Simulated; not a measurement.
CoP:
Space group Pnma (No. 62); a = 5.0267 Å, b = 3.2506 Å, c = 5.5037 Å, α = 90.00°, β = 90.00°, γ = 90.00°

```tsv
atom	site	symmetry	x	y	z
Co	4c	.m.	0.0015	0.7500	0.1973
P	4c	.m.	0.1914	0.2500	0.4184
```

Relaxed at zero pressure with DFT-r²SCAN with PAW potentials.

Q: The volume is raised by 3 % and shape and atoms relax at that volume. What pressure results, and how do the axes share the change?

A: -5.6 GPa; a 0.9 %, b 1.1 %, c 1.0 %; the energy rises by 6 meV/atom.

Q: Give the new structure.

A: 
Space group Pnma (No. 62); a = 5.0728 Å, b = 3.2850 Å, c = 5.5585 Å, α = 90.00°, β = 90.00°, γ = 90.00°

```tsv
atom	site	symmetry	x	y	z
Co	4c	.m.	0.0036	0.7500	0.1985
P	4c	.m.	0.1934	0.2500	0.4181
```

The phase is kept; no other phase was compared at this pressure.

The workflow started from a Materials Project entry (that database holds measured and hypothetical structures alike); the Crystallography Open Database files this formula in space group No. 62, but the cells were not matched. Whether it is the stable phase at ambient conditions was not checked. The cell was relaxed with r²SCAN under the symmetry of its start; its stability against distortions is not shown here. No spin polarisation was allowed.

Potentials: the later of the program's two PAW sets.
